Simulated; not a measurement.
MgF2 (rutile, space group No. 136) under volume change, DFT-PBE with PAW potentials, shape and atoms relaxed at each volume.

| V (Å³/atom) | E − E(relaxed) (meV/atom) | P (GPa) | gap on the k-mesh (eV) |
|---|---|---|---|
| 10.353 | 31.2 | 10.64 | 7.48 |
| 10.694 | 13.1 | 6.50 | 7.25 |
| 11.035 | 3.1 | 2.99 | 7.04 |
| 11.377 | 0.0 | 0.02 | 6.84 |
| 11.718 | 2.7 | -2.50 | 6.65 |
| 12.059 | 10.3 | -4.60 | 6.48 |
| 12.401 | 22.0 | -6.35 | 6.31 |

Question: What does a third-order Birch–Murnaghan fit give for V₀, B₀ and B′?

Answer: V₀ = 11.38 Å³/atom, B₀ = 90.4 GPa, B′ = 4.6.

Question: How does the gap respond to pressure near equilibrium?

Answer: dE_g/d ln V ≈ -6.4 eV, so dE_g/dP = −(dE_g/d ln V)/B₀ ≈ 71 meV/GPa (for the gap sampled on this mesh).

Space group P4_2/mnm (rutile). Symmetry was held in the PBE relaxation.

Potentials: the later of the program's two PAW sets.
